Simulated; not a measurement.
The cell whose phonons are given is a generated cell of TaRu: the first start was made by placing the elements on the sites of a structure type, and the end was not matched to a known phase here, so it may be hypothetical.

Phonons of a relaxed structure of TaRu by density-functional perturbation theory (low response-accuracy setting, no LO–TO term) at Γ and zone-boundary points with q components 0 or ½ of the primitive reciprocal vectors. All values below come from PBEsol (plane waves to 420 eV, PAW, scalar-relativistic). Γ-centred k-mesh 16×16×16, Fermi–Dirac smearing 0.05 eV. The values are rounded to 5 cm⁻¹; in metals and narrow-gap cells they move by 10 % and more with mesh and smearing.

```yaml
crystal:
  lattice:
    - [3.69535, 0.00000, 0.00000]
    - [-1.84768, 3.20027, 0.00000]
    - [0.00000, 0.00000, 3.00799]
  atoms:
    - { symbol: Ta, position: [0.00000, 0.00000, 0.00000] }
    - { symbol: Ru, position: [0.66667, 0.33333, 0.50000] }
```

Space group P-6m2 (No. 187), AFLOW prototype AB_hP2_187_d_a (B_h, as in WC).

| q | wavenumbers (cm⁻¹; i marks imaginary) |
|---|---|
| Γ | 0 (×3), 120, 185 (×2) |
| M (½, 0, 0) | 50i, 85, 120, 135, 165 (×2) |
| A (0, 0, ½) | 105 (×2), 170 (×2), 200, 230 |
| L (½, 0, ½) | 65, 105, 115, 175, 210, 215 |

It is dynamically unstable: imaginary modes at M (½, 0, 0) (50i cm⁻¹).

Following the mode at M (½, 0, 0): The pattern moves Ta by 0.99, Ru by 1.00 (largest amplitude of each element, relative to the largest of all) and lowers the symmetry to Pmc2₁ (No. 26) in a cell of 4 atoms. On relaxation it does not go back: it reaches P4/mmm (No. 123), 0.50 eV/atom below the parent; volume -12.9 %.

Space group P4/mmm (No. 123); a = b = 3.0245 Å, c = 3.3863 Å, α = β = γ = 90.00°

```tsv
atom	site	symmetry	x	y	z
Ta	1b	4/mmm	0.0000	0.0000	0.5000
Ru	1c	4/mmm	0.5000	0.5000	0.0000
```

No spin polarisation in the result.
